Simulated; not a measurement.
Relaxing fluorite-structured AcCl2

The computed numbers are results of LDA, scalar-relativistic (no spin polarisation) in a plane-wave PAW code at 600 eV, 8×8×8 k-mesh, Gaussian smearing of 0.05 eV. The datasets are the program's generated set soft_2.

The start was a prototype's sites filled with these elements, not a measured cell.

The first cell:

```yaml
crystal:
  lattice:
    - [0.00000, 3.65450, 3.65450]
    - [3.65450, 0.00000, 3.65450]
    - [3.65450, 3.65450, 0.00000]
  atoms:
    - { symbol: Ac, position: [0.00000, 0.00000, 0.00000] }
    - { symbol: Cl, position: [0.25000, 0.25000, 0.25000] }
    - { symbol: Cl, position: [0.75000, 0.75000, 0.75000] }
```

The first steps of the search for zero pressure:

```
run  level  k-mesh        kind  V (Å³/atom)  P (GPa)  gap on the mesh (eV)
  1    LDA   8×8×8  fixed cell        32.54     -6.0                 metal
  2    LDA   8×8×8  fixed cell        31.23     -5.1                 metal
```

Task: At which volume does LDA reach zero pressure?

Result: 27.54 Å³/atom, about 15.4 % under the start.

The steps that followed:

```
run  level  k-mesh        kind  V (Å³/atom)  P (GPa)  E − E(final) (meV/atom)  gap on the mesh (eV)
  3    LDA   8×8×8  fixed cell        29.67     -3.3                     23.0                 metal
  4    LDA   8×8×8  fixed cell        28.19     -1.2                      2.5                 metal
  5    LDA   8×8×8  fixed cell        27.54      0.0                      0.0                 metal
```

The cell is relaxed to zero pressure at this level.

The final structure (symmetry read at 0.01 Å). Symmetry: Fm-3m, No. 225, cubic system. The conventional cell has a = 6.914 Å, b = 6.914 Å, c = 6.914 Å, α = 90.00°, β = 90.00°, γ = 90.00°. Ac (site symmetry m-3m) is surrounded by 8 Cl at 2.99 Å. Cl (site symmetry -43m) is surrounded by 4 Ac at 2.99 Å. (Shells end 15 % past the nearest neighbour.)

At the final geometry the gap, band path included, is zero (metallic). The equation of state gives B0 = 54 GPa. Against the elements' standard states, run alike and uncorrected, the formation energy is -2.21 eV/atom. The runs in the table took roughly 1.3 core-minutes.

**What lies behind the numbers.**

With 35 valence electrons in the calculation's cell and no magnetic order, the bands, two electrons each, can't all be full or empty: band theory demands a metal. A formal count (Ac³⁺, Cl⁻) leaves 1 electron a formula unit beyond the anions' closed shells. It goes into the bands above the anion p states, which fits the metal found.

The equation of state has an unusual shape (B0′ outside 2.8 to 7.5), so B0 is less sure. Spin–orbit coupling, which matters for such heavy elements, is left out. Spin polarisation wasn't tried.
